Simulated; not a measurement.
Input file for the program:

Input:
```yaml
crystal:
  lattice:
    - [4.7364758337, 0.0, 0.0]
    - [0.0, 4.7364758337, 0.0]
    - [0.0, 0.0, 4.7364758337]
  atoms:
    - { symbol: Si, position: [0.1625447665, 0.3374552335, 0.6625447665] }
    - { symbol: Si, position: [0.3374552335, 0.6625447665, 0.1625447665] }
    - { symbol: Si, position: [0.6625447665, 0.1625447665, 0.3374552335] }
    - { symbol: Si, position: [0.8374552335, 0.8374552335, 0.8374552335] }
    - { symbol: Ru, position: [0.8709798882, 0.6290201118, 0.3709798882] }
    - { symbol: Ru, position: [0.6290201118, 0.3709798882, 0.8709798882] }
    - { symbol: Ru, position: [0.3709798882, 0.8709798882, 0.6290201118] }
    - { symbol: Ru, position: [0.1290201118, 0.1290201118, 0.1290201118] }
kpoints:
  mp_grid: { grid: [6, 6, 6] }
basis: { xc_grid: 2 }
hamiltonian:
  xc: pbe
  pseudopotentials: { kind: paw }
scf:
  occupations: { method: gaussian, width: 0.01 }
relax:
  f_tol: 0.01
  max_steps: 60
  cell: { stress_tol: 0.015 }
output: { eigenvalues: true }
```

Output (shortened):

```
Pseudopotential: Si, paw, valence charge 4
Pseudopotential: Ru, paw, valence charge 16
Functional definition: PBE
Crystal: 8 atoms, lattice volume = 106.259 Å³
Basis set: ecut = 420 eV, 2103 PW (Γ), exchange–correlation on 64×64×64 points (8 copies of the dense FFT grid, shifted against one another)
Bands: 48, of which v1, the nominal top of the filled ones, is band 40 counted from 1 (39 counted from 0)
Symmetry: 12 space group operations
Space group: P213 (ITA 198), of the structure as read, at distance tolerance 4.7e-5 Å
k-points: 24 of 216 (time reversal used)
SCF iter   1: F=—  HF=-26063.068937 eV  |F-HF|=—  |Δ(HF+E_count)|=         —  Δρ=1.03e-2  dr2=4.73e-2  ethr=1.77e-3  ⟨swp⟩=6.3  Hψ=4288  notcnv=0
preconditioner: auto → Resta (q_TF=auto, 2.602 Å⁻¹)
SCF iter   2: F=—  HF=-26063.061970 eV  |F-HF|=—  |Δ(HF+E_count)|=   6.97e-3  Δρ=5.22e-3  dr2=1.24e-2  ethr=5.91e-5  ⟨swp⟩=2.0  Hψ=1521  notcnv=0  defer=62
SCF iter   3: F=—  HF=-26063.060188 eV  |F-HF|=—  |Δ(HF+E_count)|=   1.78e-3  Δρ=5.90e-4  dr2=2.04e-4  ethr=1.55e-5  ⟨swp⟩=2.6  Hψ=1968  notcnv=0  defer=63
SCF iter   4: F=—  HF=-26063.060179 eV  |F-HF|=—  |Δ(HF+E_count)|=   9.02e-6  Δρ=1.02e-4  dr2=9.56e-6  ethr=2.55e-7  ⟨swp⟩=2.5  Hψ=2008  notcnv=0  defer=63
SCF iter   5: F=—  HF=-26063.060125 eV  |F-HF|=—  |Δ(HF+E_count)|=   5.40e-5  Δρ=2.38e-5  dr2=4.04e-7  ethr=1.20e-8  ⟨swp⟩=2.0  Hψ=1611  notcnv=0  defer=63
SCF iter   6: F=-26063.060125 eV  HF=-26063.060125 eV  |F-HF|=2.35e-8  |Δ(HF+E_count)|=   1.69e-8  Δρ=7.08e-6  dr2=4.46e-8  ethr=1.25e-10  ⟨swp⟩=9.0  Hψ=4857  notcnv=0
SCF 1 converged in 6 iterations: F = -26063.060125 eV  dr2 = 4.46e-8
relax step   1: F+E_penalty+E_count = -26063.06012536 eV  Δ(F+E_penalty+E_count) = +0.000e0 eV  max|allowed force component| = 6.570e-3 eV/Å  Δτ_max = 0.0000 Å  P = -0.012 GPa  Ω = 106.259 Å³  (6 SCF iters, dr2 threshold 1.00e-7 eV, accepted)
Crystal: 8 atoms, lattice volume = 106.259 Å³
iter 1 solved again at ethr=1.16e-7 eV; its pass at ethr=3.10e-3 eV (dr2=9.24e-5 eV) is discarded
SCF iter   1: F=—  HF=-26063.060178 eV  |F-HF|=—  |Δ(HF+E_count)|=         —  Δρ=8.48e-6  dr2=7.26e-8  ethr=1.16e-7  ⟨swp⟩=3.3  Hψ=7825  notcnv=0
preconditioner: auto → Resta (q_TF=auto, 2.602 Å⁻¹)
SCF iter   2: F=—  HF=-26063.060125 eV  |F-HF|=—  |Δ(HF+E_count)|=   5.24e-5  Δρ=3.54e-6  dr2=8.09e-9  ethr=9.07e-11  ⟨swp⟩=2.4  Hψ=2125  notcnv=0
SCF iter   3: F=—  HF=-26063.060125 eV  |F-HF|=—  |Δ(HF+E_count)|=  4.33e-10  Δρ=1.49e-6  dr2=1.74e-9  ethr=1.01e-11  ⟨swp⟩=1.3  Hψ=1202  notcnv=0
SCF iter   4: F=—  HF=-26063.060125 eV  |F-HF|=—  |Δ(HF+E_count)|=  4.37e-11  Δρ=2.36e-7  dr2=5.28e-11  ethr=2.17e-12  ⟨swp⟩=2.8  Hψ=1912  notcnv=0
iter 5 did not close the SCF: its close was put off for the readings that it lacked (scf_convergence_deferred on its scf_iter line)
SCF iter   5: F=-26063.060125 eV  HF=-26063.060125 eV  |F-HF|=7.28e-12  |Δ(HF+E_count)|=    0.00e0  Δρ=3.90e-8  dr2=1.24e-12  ethr=1.00e-12  ⟨swp⟩=1.0  Hψ=1152  notcnv=0
iter 6 did not close the SCF: its close was put off for the readings that it lacked (scf_convergence_deferred on its scf_iter line)
SCF iter   6: F=-26063.060125 eV  HF=-26063.060125 eV  |F-HF|=3.64e-12  |Δ(HF+E_count)|=  3.64e-12  Δρ=1.60e-8  dr2=2.54e-13  ethr=1.00e-12  ⟨swp⟩=1.0  Hψ=1152  notcnv=0
iter 7 did not close the SCF: its close was put off for the readings that it lacked (scf_convergence_deferred on its scf_iter line)
SCF iter   7: F=-26063.060125 eV  HF=-26063.060125 eV  |F-HF|=3.64e-12  |Δ(HF+E_count)|=    0.00e0  Δρ=7.71e-9  dr2=2.49e-14  ethr=1.00e-12  ⟨swp⟩=1.0  Hψ=1152  notcnv=0
iter 8 did not close the SCF: its close was put off for the readings that it lacked (scf_convergence_deferred on its scf_iter line)
SCF iter   8: F=-26063.060125 eV  HF=-26063.060125 eV  |F-HF|=1.09e-11  |Δ(HF+E_count)|=  7.28e-12  Δρ=3.28e-9  dr2=6.91e-15  ethr=1.00e-12  ⟨swp⟩=1.0  Hψ=1152  notcnv=0
SCF iter   9: F=-26063.060125 eV  HF=-26063.060125 eV  |F-HF|=7.28e-12  |Δ(HF+E_count)|=  3.64e-12  Δρ=1.52e-9  dr2=8.93e-16  ethr=1.00e-12  ⟨swp⟩=2.0  Hψ=3360  notcnv=0
SCF 2 converged in 9 iterations: F = -26063.060125 eV  dr2 = 8.93e-16
relax step   2: F+E_penalty+E_count = -26063.06012538 eV  Δ(F+E_penalty+E_count) = -1.901e-8 eV  max|allowed force component| = 6.546e-3 eV/Å  Δτ_max = 0.0000 Å  P = -0.012 GPa  Ω = 106.259 Å³  stress off target by 1.18e-2 GPa  SCF on the basis re-selected at …
basis re-selected at this cell: Δ(F+E_penalty+E_count) = -1.901e-8 eV, ΔP = +0.000 GPa vs the last step
the relaxation is at rest under the 12 symmetry operations that the run kept from its start: a minimum is not shown …
SCF converged after 9 iterations
Stability not checked: this state was not tested for a lower state beside it, because too few of the mixer's solves of this state at the end of the SCF gave a …
Free energy (F): -26063.060125 eV
Harris-Foulkes:  -26063.060125 eV  (|F-HF|=7.28e-12)
Internal energy: -26063.060125 eV  (E = F + TS)
E sigma→0 (E₀):  -26063.060125 eV
Fermi energy:    17.849508 eV
--- Per-component energies (eV) ---
  E_band       = -384.621145
  E_kinetic    = 2240.882174
  E_local      = -7075.422409  (includes V_loc(G=0)·N_el)
  E_nonlocal   = 1473.500806
  E_hartree    = 2515.915666
  E_xc         = -992.265126
  E_vxc        = -1156.638711  (∫ρ·V_xc dr)
  E_paw        = -15895.500249  (= ΣΔE_a)
  E_vpaw       = -898.773670  (= ΣTr[D̂ρ^β])
  E_aug_tail   = -0.000667  (compensation charges beyond the density's cutoff)
  E_ewald      = -8330.170321
  E_smearing   =  0.000000  (= −TS)
  E_closure    = 0.000000  (closes the sum)
  Σ components = -26063.060125   (vs F -26063.060125, Δ=0.00e0)
  [band-id]    e_kinetic+e_local+e_nonlocal+2·e_hartree+e_vxc+e_vpaw+e_augmentation_tail = -384.621145   (vs E_band -384.621145, Δ=3.41e-7)
--- Forces (eV/Å), atoms counted from 1 ---
  atom   1  Si    -0.00480698     0.00480698    -0.00480698
  atom   2  Si     0.00480698    -0.00480698    -0.00480698
  atom   3  Si    -0.00480698    -0.00480698     0.00480698
  atom   4  Si     0.00480698     0.00480698     0.00480698
  atom   5  Ru    -0.00654620     0.00654620    -0.00654620
  atom   6  Ru     0.00654620    -0.00654620    -0.00654620
  atom   7  Ru    -0.00654620    -0.00654620     0.00654620
  atom   8  Ru     0.00654620     0.00654620     0.00654620
  max |Σ_I F_I| component: 1.93e-16 eV/Å
--- Stress (GPa, compression-positive) ---
       -0.011781       0.000000       0.000000
        0.000000      -0.011781       0.000000
        0.000000       0.000000      -0.011781
  P = ⅓ Tr σ = -0.0118 GPa (-0.118 kbar)
--- Band table (eV; the first three rows and the last of 24) ---
  k-point 0: bands = ["-54.9060", "-54.8600", "-54.8600", "-54.8600", "-25.1399", "-25.1399", "-25.1399", "-24.9731", "-24.9586", "-24.9586", "-24.9586", "-24.8107", "-24.8107", "-24.7519", "-24.7519", "-24.7519", "5.4150", "9.4967", "9.4967", "9.4967", …
  k-point 1: bands = ["-54.9036", "-54.8674", "-54.8593", "-54.8556", "-25.1598", "-25.1441", "-25.1102", "-24.9871", "-24.9834", "-24.9657", "-24.9189", "-24.8088", "-24.8009", "-24.7593", "-24.7593", "-24.7487", "5.6102", "8.8421", "9.5349", "9.9786", …
  k-point 2: bands = ["-54.8971", "-54.8772", "-54.8574", "-54.8543", "-25.1675", "-25.1542", "-25.0754", "-25.0091", "-24.9998", "-24.9810", "-24.8745", "-24.8091", "-24.7809", "-24.7754", "-24.7687", "-24.7519", "6.1707", "7.9766", "9.6645", "10.1422", …
  k-point 23: bands = ["-54.8715", "-54.8715", "-54.8715", "-54.8715", "-25.1210", "-25.1210", "-25.1210", "-25.1210", "-24.9194", "-24.9194", "-24.9194", "-24.9194", "-24.7478", "-24.7478", "-24.7478", "-24.7478", "8.8296", "8.8296", "8.8296", "8.8296", …
--- Relaxed structure (1 steps of the walk, 1 accepted, 1 SCFs on fresh bases) ---
  F+E_penalty+E_count = -26063.06012538 eV   max|allowed force component| = 6.546e-3 eV/Å   (the final SCF, on the basis selected at the relaxed cell)
  cell:  # Å, volume = 106.2591 Å³
    - [4.7364758337, 0.0, 0.0]
    - [0.0, 4.7364758337, 0.0]
    - [0.0, 0.0, 4.7364758337]
  atoms:
    - { symbol: Si, position: [0.1625447665, 0.3374552335, 0.6625447665] }
    - { symbol: Si, position: [0.3374552335, 0.6625447665, 0.1625447665] }
    - { symbol: Si, position: [0.6625447665, 0.1625447665, 0.3374552335] }
    - { symbol: Si, position: [0.8374552335, 0.8374552335, 0.8374552335] }
    - { symbol: Ru, position: [0.8709798882, 0.6290201118, 0.3709798882] }
    - { symbol: Ru, position: [0.6290201118, 0.3709798882, 0.8709798882] }
    - { symbol: Ru, position: [0.3709798882, 0.8709798882, 0.6290201118] }
    - { symbol: Ru, position: [0.1290201118, 0.1290201118, 0.1290201118] }
```

Cost: roughly 23 core-seconds on shared cores.

Space group P2_13. Symmetry was held in the PBE relaxation. No spin polarisation was allowed. Scalar-relativistic: spin–orbit coupling is off unless named, which matters more the heavier the elements.

Potentials: the later of the program's two PAW sets.

The program is a plane-wave DFT code.
